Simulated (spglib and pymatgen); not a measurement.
Film: EuGe, Cmcm (No. 63), a = 4.6454 Å, b = 11.1859 Å, c = 4.0652 Å, α = β = γ = 90.00°.

Substrate: Pt, Fm-3m (No. 225), a = b = c = 3.9432 Å, α = β = γ = 90.00°; face (001).

Problem. Find a small coincidence cell for low-index faces of EuGe on Pt (001), and its misfit.

Solution. Several could match; the one computed here: lattice matching after Zur and McGill, cells up to 250 Å², about 3 % in length and 1 % in angle, strain as put on the film; geometry alone, chemistry at the interface ignored.

```json
[
 {"film face": "(100)", "film meshes": "2", "substrate meshes": "12", "area (Å²)": "93.3", "side 1 (Å)": "8.36", "side 2 (Å)": "11.15", "angle (°)": "90.0", "strain 1 (%)": "+2.9", "strain 2 (%)": "-0.3"},
 {"film face": "(010)", "film meshes": "6", "substrate meshes": "15", "area (Å²)": "116.6", "side 1 (Å)": "8.36", "side 2 (Å)": "13.94", "angle (°)": "90.0", "strain 1 (%)": "+2.9", "strain 2 (%)": "+0.0"},
 {"film face": "(001)", "film meshes": "6", "substrate meshes": "20", "area (Å²)": "155.5", "side 1 (Å)": "11.15", "side 2 (Å)": "13.94", "angle (°)": "90.0", "strain 1 (%)": "-0.3", "strain 2 (%)": "+0.0"},
 {"film face": "(110)", "film meshes": "3", "substrate meshes": "10", "area (Å²)": "77.7", "side 1 (Å)": "6.23", "side 2 (Å)": "12.47", "angle (°)": "90.0", "strain 1 (%)": "+2.9", "strain 2 (%)": "+2.2"}
]
```

Pt: Coordinates from mp-126 of the Materials Project (computed, not measured).

Structure: Materials Project mp-20712, relaxed with DFT. By spglib and pymatgen, symprec 0.01 Å.
